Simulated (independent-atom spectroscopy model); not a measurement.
**Photoelectron survey of CePt**

Material: CePt, density 11.705 g/cm³ (from a cell in the Crystallography Open Database). Simulated without chemical shifts from Dirac-Slater cross sections, dipole angular factors and TPP-2M paths; analyser transmission is flat. The TPP-2M gap parameter is set to 0, which shortens the paths if the solid is an insulator. At this photon energy non-dipole terms are ignored and TPP-2M is extrapolated. Listed are full shells bound by more than 14 eV, with kinetic energy above 150 eV and area above 1 % of the strongest (a doublet is listed only if both partners pass the cuts on binding and kinetic energy, and then whole if its stronger partner passes 1 %); Auger lines and the 2s levels of N, O and F are left out, and shallow levels are bands in real solids.

Conditions: photon energy 9251.7 eV, 54.7° between source and analyser.

| binding energy (eV) | assignment | relative intensity |
| --- | --- | --- |
| 17.0 | Ce 5p3/2 | 1.1 |
| 19.8 | Ce 5p1/2 | 0.68 |
| 37.8 | Ce 5s | 1.0 |
| 51.7 | Pt 5p3/2 | 3.9 |
| 65.3 | Pt 5p1/2 | 2.4 |
| 71.2 | Pt 4f7/2 | 1.3 |
| 74.5 | Pt 4f5/2 | 1.1 |
| 101.7 | Pt 5s | 2.5 |
| 109.0 | Ce 4d | 3.9 |
| 206.5 | Ce 4p3/2 | 7.3 |
| 223.2 | Ce 4p1/2 | 4.3 |
| 291.0 | Ce 4s | 5.4 |
| 314.6 | Pt 4d5/2 | 14.1 |
| 331.6 | Pt 4d3/2 | 10.8 |
| 519.4 | Pt 4p3/2 | 22.6 |
| 609.1 | Pt 4p1/2 | 13.3 |
| 725.4 | Pt 4s | 11.7 |
| 883.8 | Ce 3d5/2 | 10.8 |
| 902.4 | Ce 3d3/2 | 7.9 |
| 1187.0 | Ce 3p3/2 | 31.3 |
| 1274.0 | Ce 3p1/2 | 18.2 |
| 1436.0 | Ce 3s | 20.3 |
| 2122.0 | Pt 3d5/2 | 58.2 |
| 2202.0 | Pt 3d3/2 | 44.0 |
| 2645.0 | Pt 3p3/2 | 77.9 |
| 3027.0 | Pt 3p1/2 | 42.7 |
| 3296.0 | Pt 3s | 32.1 |
| 5723.0 | Ce 2p3/2 | 100.0 |
| 6164.0 | Ce 2p1/2 | 53.5 |
| 6548.0 | Ce 2s | 38.0 |

**Question.** How do the shares of the listed intensity compare with the atomic fractions?

**Answer.** Pt: 52.7 % of the intensity, 50.0 % of the atoms; Ce: 47.3 % of the intensity, 50.0 % of the atoms. Subshell cross sections and mean free paths differ from peak to peak.
